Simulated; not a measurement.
NaSnN in space group P6_3mc (No. 186; Sn on 2a, Na on 2b, N on 2b), DFT-PBE with PAW potentials. The conduction-band minimum lies at Γ, with 1 equivalent valley. Second derivatives d²E/dk² of the lowest band at one valley (eV·Å²), along Cartesian directions:

```csv
direction,d²E/dk²
[100],36.56
[010],36.56
[001],45.32
[110],36.56
[101],40.98
[011],40.98
```

Question: Find the principal effective masses, the density-of-states mass and the conductivity mass.

Answer: Off-diagonal terms follow from H_xy = H[110] − (H_xx + H_yy)/2, and m*/mₑ = 7.620 eV·Å² over each eigenvalue: 0.17, 0.21, 0.21. One valley's DOS mass (m₁m₂m₃)^(1/3) = 0.19, conductivity mass 3/(Σ 1/mᵢ) = 0.19 mₑ.

Question: What effective density of states Nc follows at 300 K for parabolic valleys?

Answer: Nc = 2.509e19 × 1 × (0.19)^(3/2) ≈ 2.1e18 cm⁻³.

The workflow started from an entry of the Crystallography Open Database (COD, 220 K). Whether it is the stable phase at ambient conditions was not checked. The cell was relaxed with PBE under the symmetry of its start; its stability against distortions is not shown here. Spin–orbit coupling is left out wherever it is not named.

Potentials: the later of the program's two PAW sets.

Edges and masses are those of Kohn–Sham bands, whose gap is no quasiparticle gap.
